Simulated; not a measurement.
A plane-wave DFT run (scalar-relativistic PAW potentials unless the input names others): input and command.

```yaml
crystal:
  lattice:
    - [0.0, 2.9306473165, 2.9306473165]
    - [2.9306473165, 0.0, 2.9306473165]
    - [2.9306473165, 2.9306473165, 0.0]
  atoms:
    - { symbol: Fe, position: [0.75, 0.75, 0.75], spin: 3.42 }
    - { symbol: Fe, position: [0.25, 0.25, 0.25], spin: 3.42 }
    - { symbol: Fe, position: [0.0, 0.0, 0.0], spin: 3.05 }
    - { symbol: Rh, position: [0.5, 0.5, 0.5], spin: 1.08 }
basis:
  ecutwfc: 500
kpoints:
  mp_grid: { grid: [14, 14, 14] }
hamiltonian:
  xc: r2scan
scf:
  occupations: { method: gaussian, width: 0.1 }
  max_iter: 75
output:
  forces: true
  eigenvalues: true
  stress: true
magnetization:
  spin_polarized: true
total_charge: 6
```

```bash
dft run input.yaml --threads 1 --pin off --max-ram 2560MiB --backend cpu --events-out ev --progress --plain --runs-dir out
```

Abridged log:
```
Basis set: ecut = 500 eV, 1243 PW (Γ), exchange–correlation on 128×128×128 points (64 copies of the dense FFT grid, shifted against one another)
Bands: 42, of which v1, the nominal top of the filled ones, is band 30 counted from 1 (29 counted from 0)
Symmetry: 48 space group operations
k-points: 104 of 2744
SCF iter   1: F=—  HF=-20016.117124 eV  |F-HF|=—  |Δ(HF+E_count)|=         —  Δρ=4.08e-1 (↑4.08e-1 ↓2.77e-1) dr2=1.54e2  dr2_τ=1.43e-1  dr2_m=2.33e0  M=11.258 μB ∫|m|=11.258 μB  β_m=1.00  ethr=3.10e-3  ⟨swp⟩=5.9  Hψ=30525  notcnv=0  defer=130
Mixer restart at iter 1: flushing history
spin=Collinear: Kerker preconditioning applied to the charge; magnetization (m = ρ↑ − ρ↓) channel mixes plain (no charge-response kernel on spin).
SCF iter   2: F=—  HF=-19981.323890 eV  |F-HF|=—  |Δ(HF+E_count)|=    3.48e1  Δρ=1.92e-1 (↑1.92e-1 ↓1.30e-1) dr2=3.81e1  dr2_τ=7.12e-1  dr2_m=6.10e-1  M=12.670 μB ∫|m|=12.670 μB  β_m=1.00  ethr=3.10e-3  ⟨swp⟩=3.5  Hψ=23851  notcnv=0  defer=544  κ⁻¹=1.0e0(r=1)
SCF iter   3: F=—  HF=-19973.028960 eV  |F-HF|=—  |Δ(HF+E_count)|=    8.29e0  Δρ=4.11e-2 (↑3.35e-2 ↓4.11e-2) dr2=1.58e0  dr2_τ=2.96e-2  dr2_m=1.57e-1  M=13.593 μB ∫|m|=13.593 μB  β_m=1.00  ethr=3.10e-3  ⟨swp⟩=3.5  Hψ=21584  notcnv=0  defer=544  κ⁻¹=3.8e-2(r=2)
SCF iter   4: F=—  HF=-19977.516044 eV  |F-HF|=—  |Δ(HF+E_count)|=    4.49e0  Δρ=2.85e-2 (↑2.03e-2 ↓2.85e-2) dr2=5.12e-1  dr2_τ=1.01e-2  dr2_m=5.74e-2  M=13.889 μB ∫|m|=13.895 μB  β_m=1.00  ethr=2.68e-3  ⟨swp⟩=3.0  Hψ=20167  notcnv=0  defer=454  κ⁻¹=8.9e-3(r=3)
SCF iter   5: F=—  HF=-19979.716974 eV  |F-HF|=—  |Δ(HF+E_count)|=    2.20e0  Δρ=2.19e-2 (↑1.25e-2 ↓2.19e-2) dr2=2.84e-1  dr2_τ=4.24e-3  dr2_m=4.13e-2  M=14.071 μB ∫|m|=14.081 μB  β_m=1.00  ethr=8.68e-4  ⟨swp⟩=3.0  Hψ=19014  notcnv=0  defer=450  κ⁻¹=6.2e-4(r=4)
SCF iter   6: F=—  HF=-19981.649436 eV  |F-HF|=—  |Δ(HF+E_count)|=         —  Δρ=1.73e-2 (↑5.17e-3 ↓1.73e-2) dr2=2.61e-1  dr2_τ=1.77e-3  dr2_m=3.79e-2  M=14.251 μB ∫|m|=14.266 μB  β_m=1.00  ethr=4.82e-4  ⟨swp⟩=3.0  Hψ=19683  notcnv=0  defer=447
Mixer restart at iter 6: flushing history
SCF iter   7: F=—  HF=-19981.720865 eV  |F-HF|=—  |Δ(HF+E_count)|=   7.14e-2  Δρ=1.28e-2 (↑8.04e-3 ↓1.28e-2) dr2=2.47e-1  dr2_τ=1.87e-3  dr2_m=1.41e-2  M=14.150 μB ∫|m|=14.166 μB  β_m=1.00  ethr=4.43e-4  ⟨swp⟩=2.0  Hψ=11539  notcnv=0  defer=444  κ⁻¹=1.0e0(r=1)
SCF iter   8: F=—  HF=-19981.808657 eV  |F-HF|=—  |Δ(HF+E_count)|=   8.78e-2  Δρ=1.06e-2 (↑8.14e-3 ↓1.06e-2) dr2=1.67e-1  dr2_τ=1.92e-3  dr2_m=1.35e-2  M=13.975 μB ∫|m|=13.997 μB  β_m=1.00  ethr=4.19e-4  ⟨swp⟩=2.0  Hψ=11463  notcnv=0  defer=440  κ⁻¹=3.9e-1(r=2)
   ...
SCF iter  16: F=—  HF=-19981.830393 eV  |F-HF|=—  |Δ(HF+E_count)|=   2.09e-4  Δρ=3.08e-4 (↑2.52e-4 ↓3.08e-4) dr2=1.52e-5  dr2_τ=3.11e-6  dr2_m=2.96e-5  M=13.532 μB ∫|m|=13.586 μB  β_m=1.00  ethr=3.37e-8  ⟨swp⟩=2.0  Hψ=14949  notcnv=0  defer=438  κ⁻¹=1.7e-6(r=8)
SCF iter  17: F=—  HF=-19981.830531 eV  |F-HF|=—  |Δ(HF+E_count)|=   1.38e-4  Δρ=9.21e-5 (↑9.21e-5 ↓7.90e-5) dr2=4.19e-6  dr2_τ=2.14e-7  dr2_m=9.75e-7  M=13.505 μB ∫|m|=13.565 μB  β_m=1.00  ethr=2.57e-8  ⟨swp⟩=2.7  Hψ=15342  notcnv=0  defer=438  κ⁻¹=4.6e-6(r=8)
SCF iter  18: F=—  HF=-19981.830532 eV  |F-HF|=—  |Δ(HF+E_count)|=   1.75e-6  Δρ=4.09e-5 (↑3.28e-5 ↓4.09e-5) dr2=1.02e-6  dr2_τ=3.61e-8  dr2_m=1.24e-7  M=13.502 μB ∫|m|=13.562 μB  β_m=1.00  ethr=7.11e-9  ⟨swp⟩=2.0  Hψ=14620  notcnv=0  defer=438  κ⁻¹=1.2e-5(r=8)
SCF iter  19: F=—  HF=-19981.830534 eV  |F-HF|=—  |Δ(HF+E_count)|=   1.18e-6  Δρ=2.44e-5 (↑2.42e-5 ↓2.44e-5) dr2=5.70e-7  dr2_τ=1.31e-8  dr2_m=8.10e-8  M=13.503 μB ∫|m|=13.563 μB  β_m=1.00  ethr=1.72e-9  ⟨swp⟩=2.0  Hψ=14519  notcnv=0  defer=438  κ⁻¹=7.8e-5(r=8)
SCF iter  20: F=—  HF=-19981.830535 eV  |F-HF|=—  |Δ(HF+E_count)|=   1.79e-6  Δρ=8.46e-6 (↑8.46e-6 ↓5.92e-6) dr2=3.67e-8  dr2_τ=9.45e-10  dr2_m=6.09e-9  M=13.503 μB ∫|m|=13.563 μB  β_m=1.00  ethr=9.66e-10  ⟨swp⟩=2.0  Hψ=14938  notcnv=0  defer=438  κ⁻¹=1.1e-5(r=8)
SCF iter  21: F=—  HF=-19981.830536 eV  |F-HF|=—  |Δ(HF+E_count)|=   1.49e-7  Δρ=5.41e-6 (↑5.41e-6 ↓4.39e-6) dr2=1.89e-8  dr2_τ=5.94e-10  dr2_m=1.00e-9  M=13.503 μB ∫|m|=13.563 μB  β_m=1.00  ethr=6.21e-11  ⟨swp⟩=2.0  Hψ=14911  notcnv=0  defer=438  κ⁻¹=1.5e-5(r=8)
SCF iter  22: F=—  HF=-19981.830536 eV  |F-HF|=—  |Δ(HF+E_count)|=   3.60e-8  Δρ=3.94e-6 (↑2.59e-6 ↓3.94e-6) dr2=6.92e-9  dr2_τ=1.92e-10  dr2_m=1.59e-9  M=13.503 μB ∫|m|=13.563 μB  β_m=1.00  ethr=3.21e-11  ⟨swp⟩=2.0  Hψ=14931  notcnv=0  defer=438  κ⁻¹=3.6e-6(r=8)
SCF iter  23: F=-19981.830536 eV  HF=-19981.830536 eV  |F-HF|=1.49e-8  |Δ(HF+E_count)|=   3.12e-8  Δρ=5.10e-6 (↑4.48e-6 ↓5.10e-6) dr2=7.09e-9  dr2_τ=7.87e-10  dr2_m=8.17e-9  M=13.503 μB ∫|m|=13.563 μB  ethr=1.17e-11  ⟨swp⟩=7.3  Hψ=32328  notcnv=0
SCF 1 converged in 23 iterations: F = -19981.830536 eV  dr2 = 7.09e-9
WARN: an SCF from ferrimagnetic starting moments (4.21, 4.21, -4.33, 1.08 Bohr magnetons, atom by atom) was not made, by what the run has read of turns of its moments that order reads lower: the deck asks for what bars it, or types moments that do (magnetization.spin_polarized, in the input reference, names some of the keys), or the run goes by scf.lower_state_search: light, the default, which as a rule tries one only behind a close that has lost an order of both signs, or on which an open d or half-filled 4f shell of a PAW file has lost a moment that was set nearer to Hund's than to what is l ...
this state was not tested for a lower state beside it, because the mixer in use, unlike msr1, does not test its closes by its own steps (another_mixer; see scf.mixing.algorithm and scf.lower_state_search)
SCF converged after 23 iterations
Magnetization: 13.5029 μB (36.2515 up, 22.7485 down)
Absolute magnetization: 13.5640 μB (∫|ρ↑−ρ↓|, with the PAW one-centre terms)
Spin contamination: 0.3985 ħ² per cell (⟨S²⟩ above its minimum at these occupations)
Per-site moments (μB) at R_I (Å): [(4.17441933, 1.04693119), (4.17441933, 1.04693119), (4.28635228, 1.04693119), (0.53485222, 1.04693119)]
Free energy (F): -19981.830536 eV
Harris-Foulkes:  -19981.830536 eV  (|F-HF|=1.49e-8)
Internal energy: -19981.806267 eV  (E = F + TS)
E sigma→0 (E₀):  -19981.818401 eV
Entropy (-TS):   -0.024269 eV (-6.067 meV/atom)
Fermi energy:    17.445403 eV
--- Forces (eV/Å), atoms counted from 1 ---
  atom   1  Fe     0.00000000     0.00000000     0.00000000
  atom   2  Fe     0.00000000     0.00000000     0.00000000
  atom   3  Fe     0.00000000     0.00000000     0.00000000
  atom   4  Rh     0.00000000     0.00000000     0.00000000
--- Stress (GPa, compression-positive) ---
      119.779206       0.000000       0.000000
        0.000000     119.779206       0.000000
        0.000000       0.000000     119.779206
  P = ⅓ Tr σ = 119.7792 GPa (1197.792 kbar)
```

What should be changed?

The fault is a net charge on a solid that should be neutral, 6 electrons a cell too few, offset by a uniform background, so that energy and pressure hang on that convention (total_charge: not typed → 6, the first being the value of the sound run). Setting it back cures it. The run converged all the same, with a total energy on another zero, pressure 119.78 GPa (with the neutralising background of the charged cell), largest force 0.000 eV/Å, no gap on the mesh, so convergence alone doesn't show that an input is right. A reference run on usual settings, whose relaxation ended at this geometry, converged, and the end of its own relaxation has pressure 0.00 GPa, largest force 0.000 eV/Å, no gap on the mesh.

Time: 2.9 min on 1 thread of Arm Neoverse V1, on a shared host, peak memory 0.81 GiB.